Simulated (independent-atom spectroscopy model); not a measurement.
**X-ray reflectivity of MoS₂ / Pt / HfN / Al₂O₃**

Calculated: specular X-ray reflectivity by Parratt recursion with Névot-Croce roughness and Henke factors; no beam divergence or background; θ is the grazing angle of incidence, not 2θ. Photon energy 6930.3 eV; layers from the top.

| layer | density (g/cm³) | thickness (nm) | roughness of its top (nm) |
| --- | --- | --- | --- |
| MoS₂ | 4.9 | 2.06 | 0.69 |
| Pt | 19.95 | 2.29 | 0.1 |
| HfN | 13.1 | 12.2 | 0.76 |
| Al₂O₃ | 3.95 | substrate | 0.63 |

(θ (°), log₁₀ R): (0.100, -0.01), (0.150, -0.02), (0.200, -0.03), (0.250, -0.04), (0.300, -0.05), (0.350, -0.07), (0.400, -0.09), (0.450, -0.12), (0.500, -0.18), (0.550, -0.31), (0.600, -0.68), (0.650, -0.96), (0.700, -0.88), (0.750, -0.98), (0.800, -1.26), (0.850, -1.63), (0.900, -1.75), (0.950, -1.66), (1.000, -1.65), (1.050, -1.78), (1.100, -2.04), (1.150, -2.37), (1.200, -2.56), (1.250, -2.47), (1.300, -2.37), (1.350, -2.38), (1.400, -2.51), (1.450, -2.73), (1.500, -3.00), (1.550, -3.10), (1.600, -2.99), (1.650, -2.90), (1.700, -2.91), (1.750, -3.03), (1.800, -3.24), (1.850, -3.43), (1.900, -3.45), (1.950, -3.36), (2.000, -3.31), (2.050, -3.35), (2.100, -3.47), (2.150, -3.63), (2.200, -3.72), (2.250, -3.70), (2.300, -3.64), (2.350, -3.63), (2.400, -3.68), (2.450, -3.78), (2.500, -3.88), (2.550, -3.93), (2.600, -3.92), (2.650, -3.90), (2.700, -3.91), (2.750, -3.96), (2.800, -4.03), (2.850, -4.10), (2.900, -4.14), (2.950, -4.15), (3.000, -4.15), (3.050, -4.17)

The reflectivity stays below one half from 0.55° on. Away from its ends the grid shows 7 minima deeper than 0.02 in log₁₀ R, and log₁₀ R is -4.2 at 3.05°.
